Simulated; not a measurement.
YGe$_{2}$P$_{4}$:
```yaml
crystal:
  lattice:
    - [3.76843, 0.00000, 0.00000]
    - [-1.88422, 3.26356, 0.00000]
    - [0.00000, 0.00000, 46.00000]
  atoms:
    - { symbol: P, position: [0.33333, 0.66667, 0.39101] }
    - { symbol: Ge, position: [0.66667, 0.33333, 0.41329] }
    - { symbol: P, position: [0.66667, 0.33333, 0.46343] }
    - { symbol: Y, position: [0.00000, 0.00000, 0.50000] }
    - { symbol: P, position: [0.33333, 0.66667, 0.53657] }
    - { symbol: Ge, position: [0.33333, 0.66667, 0.58671] }
    - { symbol: P, position: [0.66667, 0.33333, 0.60899] }
```
Free-standing layer in the xy plane with vacuum along z and no interaction between images.

Relaxed with PBE.

Problem. All from DFT-PBE with PAW potentials, unless another level is named. Give the electronic character.

Solution. metallic.

Problem. Next, the gap with spin–orbit coupling?

Solution. none.

Problem. Predict the work function.

Solution. 5.45 eV.

Space group P-3m1 (MA2Z4 (octahedral core, outer Z over the far inner Z)-type). The layer was typed in or built on a layer type; whether it exists free-standing was not checked. The cell was relaxed with PBE under the symmetry of its start; whether a distortion lowers the energy is not shown. The workflow began spin-polarised and lost its moments. The cell computed holds one Y atom, so no antiferromagnetic order between Y atoms was within reach. Spin–orbit coupling is left out wherever it is not named.

Potentials: the later of the program's two PAW sets.
